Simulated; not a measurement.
AlB₂, first-principles data

AlB2 in space group P6/mmm (No. 191; Al on 1a, B on 2d), a = b = 3.0089 Å, c = 3.2798 Å, α = β = 90.00°, γ = 120.00°.

Space group P6/mmm (No. 191); conventional cell a = 3.009 Å, b = 3.009 Å, c = 3.280 Å, α = 90.00°, β = 90.00°, γ = 120.00°.

Method: the unnamed program at the PBE level (PAW). The cell and atoms are relaxed at this level. Other levels are named where they apply.

### Cell and energy

Volume per atom: 8.57 Å³
Density: 3.14 g/cm³
Formation energy from the elements (no fitted shifts): -4.1 kJ/mol of atoms

### Electronic structure

* **Electronic character**: metallic (no gap)
* **Density of states at the Fermi level**: 0.12 states/eV per atom (mean over ±0.08 eV)

### Mechanics

* **Bulk modulus (Birch–Murnaghan fit)**: 177 GPa
* **Pressure derivative B′**: 4.5

Symmetry was held in the PBE relaxation. The references are the lowest solids computed at this level, not always the standard phases.

Potentials: the earlier of the program's two PAW sets.
